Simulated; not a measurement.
Relaxed YN (rock salt):

```xyz
2
Lattice="0.0000 2.4529 2.4529 2.4529 0.0000 2.4529 2.4529 2.4529 0.0000" Properties=species:S:1:pos:R:3 pbc="T T T"
Y      2.4529     2.4529     2.4529
N      0.0000     0.0000     0.0000
```

A phonon eigenvector at Γ is frozen into this cell: atom i moves by Q times the vector below, so Q is the largest atomic displacement, in Å. The cell is held. It is one choice among 3 degenerate patterns.

| atom | x | y | z |
|---|---|---|---|
| Y1 | 0.000 | 0.000 | 0.158 |
| N2 | 0.000 | 0.000 | -1.000 |

Level of theory: PBE (plane waves to 420 eV, PAW, scalar-relativistic). k mesh 12×12×12 (Γ-centred), Fermi-Dirac smearing 0.05 eV. Energies are smeared free energies. The relaxation of YN began in Pnma and ended in this group. YN is run without spin polarisation. YN was relaxed with its symmetry unable to fall. The zero of ΔE is the undisplaced structure.

```
Q (Å)   ΔE (meV/cell)
------  -------------
-0.180           57.8
-0.150       withheld
-0.120           19.8
-0.090            9.6
-0.060            3.7
-0.030            0.8
0.000             0.0
0.030             0.8
0.060             3.7
0.090             9.6
0.120            19.8
0.150        withheld
0.180            57.8
```

Q: Fit an even polynomial form (powers 2, 4, 6) to the given rows and predict ΔE at Q = -0.150.

A: Least squares on the 11 given rows: ΔE = (897.7)·Q² + (37840)·Q⁴ + (-323700)·Q⁶, in meV/cell with Q in Å; root-mean-square residual 0.02 meV/cell. At -0.150 the fit gives 35.7 meV/cell; the calculation gives 35.4 meV/cell, so the interpolation is off by 0.3 (+0.8 %). The quadratic term alone would give 20.2 meV/cell.

(For displaced atoms, the force is minus the slope of the energy, and its curvature is a force constant, which sets phonon frequencies.)
